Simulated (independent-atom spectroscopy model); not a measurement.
**X-ray reflectivity of C / La₂O₃ / GaAs**

Calculated: specular X-ray reflectivity by Parratt recursion with Névot-Croce roughness and Henke factors; no beam divergence or background; θ is the grazing angle of incidence, not 2θ. Photon energy 10000 eV; layers from the top.

```csv
layer,density (g/cm³),thickness (nm),roughness of its top (nm)
C,1.96,37.1,0.55
La₂O₃,6.23,36.1,0.36
GaAs,5.32,substrate,0.35
```

(θ (°), log₁₀ R): (0.060, 0.00), (0.070, 0.00), (0.080, 0.00), (0.090, 0.00), (0.100, 0.00), (0.110, 0.00), (0.120, 0.00), (0.130, 0.00), (0.140, 0.00), (0.150, 0.00), (0.160, 0.00), (0.170, -0.01), (0.180, -0.10), (0.190, -0.09), (0.200, -0.06), (0.210, -0.07), (0.220, -0.13), (0.230, -0.23), (0.240, -0.23), (0.250, -0.22), (0.260, -0.26), (0.270, -0.42), (0.280, -0.77), (0.290, -1.15), (0.300, -1.22), (0.310, -1.13), (0.320, -1.13), (0.330, -1.24), (0.340, -1.35), (0.350, -1.44), (0.360, -1.65), (0.370, -1.97), (0.380, -2.12), (0.390, -2.04), (0.400, -1.96), (0.410, -1.88), (0.420, -1.80), (0.430, -1.82), (0.440, -2.01), (0.450, -2.37), (0.460, -2.82), (0.470, -2.87), (0.480, -2.67), (0.490, -2.44), (0.500, -2.24), (0.510, -2.16), (0.520, -2.23), (0.530, -2.46), (0.540, -2.90), (0.550, -3.43)

The reflectivity stays below one half from 0.27° on. Away from its ends the grid shows 4 minima deeper than 0.02 in log₁₀ R, and log₁₀ R is -3.4 at 0.55°.
